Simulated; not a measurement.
HCOOH on a (001) slab of BN (P6_3/mmc (No. 194)), 2 planes, outer planes BN (top) and BN (bottom), 1 a cell of 49.0 Å², relaxed and still whole (its atoms last):

```yaml
crystal:
  lattice:
    - [7.51931, 0.00000, 0.00000]
    - [-3.75966, 6.51192, 0.00000]
    - [0.00000, 0.00000, 23.81782]
  atoms:
    - { symbol: B, position: [0.22222, 0.11111, 0.33588] }
    - { symbol: B, position: [0.22222, 0.44444, 0.33588] }
    - { symbol: B, position: [0.22222, 0.77778, 0.33588] }
    - { symbol: B, position: [0.55556, 0.11111, 0.33588] }
    - { symbol: B, position: [0.55556, 0.44444, 0.33588] }
    - { symbol: B, position: [0.55556, 0.77778, 0.33588] }
    - { symbol: B, position: [0.88889, 0.11111, 0.33588] }
    - { symbol: B, position: [0.88889, 0.44444, 0.33588] }
    - { symbol: B, position: [0.88889, 0.77778, 0.33588] }
    - { symbol: N, position: [0.11111, 0.22222, 0.33588] }
    - { symbol: N, position: [0.11111, 0.55556, 0.33588] }
    - { symbol: N, position: [0.11111, 0.88889, 0.33588] }
    - { symbol: N, position: [0.44444, 0.22222, 0.33588] }
    - { symbol: N, position: [0.44444, 0.55556, 0.33588] }
    - { symbol: N, position: [0.44444, 0.88889, 0.33588] }
    - { symbol: N, position: [0.77778, 0.22222, 0.33588] }
    - { symbol: N, position: [0.77778, 0.55556, 0.33588] }
    - { symbol: N, position: [0.77778, 0.88889, 0.33588] }
    - { symbol: B, position: [0.11159, 0.22220, 0.47681] }
    - { symbol: B, position: [0.11051, 0.55549, 0.47684] }
    - { symbol: B, position: [0.11036, 0.88855, 0.47663] }
    - { symbol: B, position: [0.44362, 0.22185, 0.47628] }
    - { symbol: B, position: [0.44380, 0.55508, 0.47648] }
    - { symbol: B, position: [0.44342, 0.88840, 0.47680] }
    - { symbol: B, position: [0.77658, 0.22232, 0.47723] }
    - { symbol: B, position: [0.77704, 0.55527, 0.47622] }
    - { symbol: B, position: [0.77667, 0.88727, 0.47663] }
    - { symbol: N, position: [0.22163, 0.11086, 0.47572] }
    - { symbol: N, position: [0.22153, 0.44407, 0.47676] }
    - { symbol: N, position: [0.22147, 0.77743, 0.47666] }
    - { symbol: N, position: [0.55488, 0.11074, 0.47669] }
    - { symbol: N, position: [0.55485, 0.44405, 0.47637] }
    - { symbol: N, position: [0.55482, 0.77736, 0.47662] }
    - { symbol: N, position: [0.88825, 0.11060, 0.47918] }
    - { symbol: N, position: [0.88816, 0.44402, 0.47670] }
    - { symbol: N, position: [0.88803, 0.77726, 0.47559] }
    - { symbol: O, position: [0.87064, 0.09033, 0.60969] }
    - { symbol: C, position: [0.96702, 0.99554, 0.63107] }
    - { symbol: O, position: [0.05849, 0.92949, 0.60441] }
    - { symbol: H, position: [0.88675, 0.09598, 0.56840] }
    - { symbol: H, position: [0.95023, 0.98652, 0.67731] }
```

Computed with DFT PBE+D3(BJ), scalar-relativistic, plane waves, PAW. Settings: cutoff 420 eV, Γ-centred mesh 3×3×1 on the computed 41-atom cell, Gaussian smearing of 0.05 eV; no spin polarisation. The cell repeats along c with a dipole correction in the vacuum.

It binds with 0.27 eV a molecule against the clean slab and the free molecule (no zero-point or thermal terms); its shortest contact is H–N 2.13 Å. Take first-order desorption with no barrier to adsorption, no reaction on the face and an assumed prefactor of 10^13 s⁻¹.

Task: How long does a molecule stay at 573 K?

Result: τ = ν⁻¹·exp(E/k_BT) with k_BT = 0.0494 eV: E/k_BT = 5.5, so τ ≈ 2×10^-11 s. At about one hit a site a second (10⁻⁶ mbar) the coverage is near τ × 1 s⁻¹, so a layer needs more than atmospheric pressure.

Task: Where does its peak lie in a desorption experiment heated at 1 K/s?

Result: The peak obeys E/(k_B·T_p²) = (ν/β)·exp(−E/k_BT_p). Solving gives T_p ≈ 101 K (E/k_BT_p = 31.1). An error of 0.1 eV in E moves it by about 37 K, and larger molecules have larger prefactors, which lowers it.

Task: Is this physisorption or chemisorption?

Result: The tightest contact, O–B 3.10 Å, is 2.07 times the sum of covalent radii, and deformation and lateral interaction add up to +0.02 eV; about 0.01 e cross the plane between them. This is physisorption.

The clean reference is an ideal cut relaxed in this small cell. 

Wall time of the runs, where recorded: PBE+D3(BJ) cell relaxation (4 atoms), 2.4 s; PBE+D3(BJ) single point (3 runs, 5 to 41 atoms), 3.8 to 27 s each; PBE+D3(BJ) relaxation (5 runs, 5 to 41 atoms), 16 s to 10 min each. They ran on 4 threads of various Arm Neoverse and Intel Xeon processors. Launch command of the longest: `dft run input.yaml --threads 4 --pin off --max-ram 10240MiB --backend cpu --events-out ev --progress --plain --runs-dir out`. This isn't a like-for-like benchmark. The hosts were shared, and the program was a development build.
